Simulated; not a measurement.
According to DFT-PBE with PAW potentials, CdS in the rock salt structure (Fm-3m) relaxes to a = 5.495 Å. Cd has 6 nearest neighbours from 2.75 Å (octahedral); S has 6 nearest neighbours from 2.75 Å (octahedral). Against the elements it lies at -0.52 eV/atom, with no fitted shifts.

The Kohn–Sham gap is 0.26 eV (indirect). The valence maximum lies on the K–Γ line, 46 % of the way from K and the conduction minimum at X (3 equivalent valleys). The screened hybrid HSE06 puts the gap at 1.22 eV. Gap from PBE with spin–orbit coupling: none (metallic). Electrons at the band edge weigh 0.17, 0.17, 0.39 mₑ (principal values).

The bulk modulus is 72.0 GPa. The relaxed-ion elastic constants in GPa are C11 = 119, C12 = 48.9, C44 = 33.2. The elastic constants imply a Debye temperature near 293 K. Perturbation theory gives ε∞ = 9.15. Letting the ions move raises it to ε0 = 39.4. Born charges are Cd +2.99, S -2.99 e. The phonon dispersion is unstable, down to 98i cm⁻¹. Without the LO–TO term the highest mode at Γ lies at 119 cm^-1. Bader charges are Cd +0.93, S -0.93 e.

This is a known high-pressure phase of the composition, computed here at zero pressure and temperature. The cell was relaxed with PBE under the symmetry of its start. The references are the lowest solids computed at this level, not always the standard phases. Spin–orbit coupling is left out wherever it is not named.

Potentials: the later of the program's two PAW sets.
